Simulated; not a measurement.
The relaxed structure here is a generated cell of InP: the first start was made by a random draw of sites in a space group, and the end was not matched to a known phase here, so it may be hypothetical. Known forms of InP include space group No. 216.

The end point of a relaxation of InP. Level of theory: PBE (plane waves to 420 eV, PAW, scalar-relativistic).

```xyz
4
Lattice="1.4879 -5.4916 0.0000 1.4879 5.4916 0.0000 0.0000 0.0000 5.2139" Properties=species:S:1:pos:R:3 pbc="T T T"
In     0.7439    -2.7458     2.6070
In     0.7439     2.7458     0.0000
P      0.0000     0.0000     2.6070
P      0.0000     0.0000     0.0000
```

Q: Determine the symmetry and give the standard cell with its independent sites.

A: Space group Cccm (No. 66); a = 2.9758 Å, b = 10.9832 Å, c = 5.2139 Å, α = 90.00°, β = 90.00°, γ = 90.00°

```json
[
 {"atom": "In", "site": "4e", "symmetry": "..2/m", "x": "0.2500", "y": "0.2500", "z": "0.0000"},
 {"atom": "P", "site": "4c", "symmetry": "..2/m", "x": "0.0000", "y": "0.0000", "z": "0.0000"}
]
```

Q: Give the shortest distances between elements (the closest pairs, up to four, under 3.6 Å).

A: P–P 2.61 Å; In–P 2.84 Å; In–In 2.98 Å.

| Property | Value |
|---|---|
| Volume per atom | 21.30 Å³ |
| Density | 5.68 g/cm³ |
| Band gap | zero (metallic) |
| Density of states at the Fermi level | about 0.48 states/eV/atom (0.05 eV Fermi–Dirac broadening, 16×16×9 k-mesh) |

No spin polarisation in the result.

The run could not lower the symmetry of its start; a shaken copy of this end point relaxes with PBE to P-1 (No. 2), 0.32 eV/atom lower.
